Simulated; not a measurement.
FeClO:
```cif
data_Cl2Fe2O2
_chemical_formula_sum 'Fe2 Cl2 O2'
_space_group_name_H-M_alt 'P 1'
_space_group_IT_number 1
_cell_length_a 3.28402
_cell_length_b 3.75844
_cell_length_c 8.00138
_cell_angle_alpha 90.000
_cell_angle_beta 90.000
_cell_angle_gamma 90.000
loop_
_space_group_symop_operation_xyz
  'x, y, z'
loop_
_atom_site_label
_atom_site_type_symbol
_atom_site_fract_x
_atom_site_fract_y
_atom_site_fract_z
_atom_site_occupancy
Fe1 Fe 0.50000 0.00000 0.11692 1
Fe2 Fe 0.00000 0.50000 0.88308 1
Cl1 Cl 0.00000 0.00000 0.32996 1
Cl2 Cl 0.50000 0.50000 0.67004 1
O1 O 0.00000 0.00000 0.95378 1
O2 O 0.50000 0.50000 0.04622 1
```
The run is spin-polarised; directions of the spins, atom by atom: ↓ ↑ 0 0 0 0.

Relaxed with r²SCAN+D4.

Problem. Which orbitals make up the states near the band edges in DFT-r²SCAN+D4 with PAW potentials?

Solution. Top 1 eV of the valence band: O 2p 48 %, Fe 3d 27 %, Cl 3p 23 %. Bottom 1 eV of the conduction band: Fe 3d 88 %, O 2p 6 %. Projections are on Löwdin-orthogonalised atomic valence shells; empty p or d shells of many metals are not among them.

Problem. Tabulate the density of states.

Solution. States/eV per cell of 6 atoms, in 0.25 eV bins, energy from the valence-band maximum.

```
E (eV)  total  Fe 3d  Cl 3p  O 2p
------  -----  -----  -----  ----
-7.38    0.00   0.00   0.00  0.00
-7.13    4.42   1.90   0.05  2.20
-6.88    3.28   1.59   0.03  1.52
-6.63    2.47   1.35   0.08  0.95
-6.38    8.10   4.83   0.53  2.49
-6.13    4.76   3.02   0.44  1.13
-5.88    4.74   3.05   0.61  0.92
-5.63    6.02   4.00   0.64  1.19
-5.38    4.44   2.94   0.46  0.89
-5.13    3.50   2.13   0.46  0.76
-4.88    3.47   1.44   0.83  0.99
-4.63    6.33   2.28   2.17  1.36
-4.38    7.14   2.92   1.88  1.91
-4.13    6.95   2.45   2.01  2.17
-3.88    5.27   1.80   1.51  1.76
-3.63    5.24   1.24   2.35  1.41
-3.38    4.97   0.93   2.71  1.13
-3.13    5.33   0.98   2.23  1.93
-2.88    5.74   0.94   2.44  2.20
-2.63    8.68   1.09   3.97  3.41
-2.38    5.52   0.45   3.69  1.28
-2.13    5.58   0.46   3.87  1.17
-1.88    5.51   0.52   3.65  1.25
-1.63    2.97   0.40   1.88  0.64
-1.38    4.19   0.96   1.91  1.21
-1.13    4.09   1.00   1.68  1.30
-0.88    2.54   0.66   0.90  0.92
-0.63    2.50   0.69   0.54  1.20
-0.38    1.26   0.36   0.12  0.75
-0.13    1.02   0.27   0.08  0.64
0.12     0.00   0.00   0.00  0.00
0.37     0.00   0.00   0.00  0.00
0.62     0.27   0.24   0.00  0.02
0.87     4.03   3.65   0.08  0.21
1.12    10.83   9.77   0.41  0.48
1.37     4.87   4.18   0.24  0.34
1.62     3.49   2.84   0.13  0.46
1.87     1.14   0.84   0.12  0.14
2.12     5.91   4.04   0.91  0.75
2.37     2.41   1.61   0.33  0.40
2.62     1.49   1.04   0.08  0.31
2.87     2.95   1.92   0.15  0.75
3.12     2.61   1.62   0.13  0.78
3.37     0.00   0.00   0.00  0.00
3.62     0.00   0.00   0.00  0.00
3.87     0.00   0.00   0.00  0.00
4.12     0.00   0.00   0.00  0.00
4.37     0.00   0.00   0.00  0.00
4.62     0.00   0.00   0.00  0.00
4.87     0.00   0.00   0.00  0.00
5.12     0.00   0.00   0.00  0.00
5.37     0.00   0.00   0.00  0.00
```

Space group Pmmn. The first step of the workflow began from a Materials Project structure, measured or hypothetical; the Crystallography Open Database files this formula in space group No. 59, but the cells were not matched. Whether it is the stable phase at ambient conditions was not checked. The r²SCAN+D4 relaxation kept the symmetry of its start, as lowered by the spin order; whether a distortion lowers the energy is not shown. Spin order of the final state: antiferromagnetic, chosen from 4 collinear starts compared on coarse meshes (ties went to the first, and starts can fall back to one state), not a proven ground state. Other orbital occupations within this spin state were not tried. No Hubbard U is applied.

Potentials: the later of the program's two PAW sets.
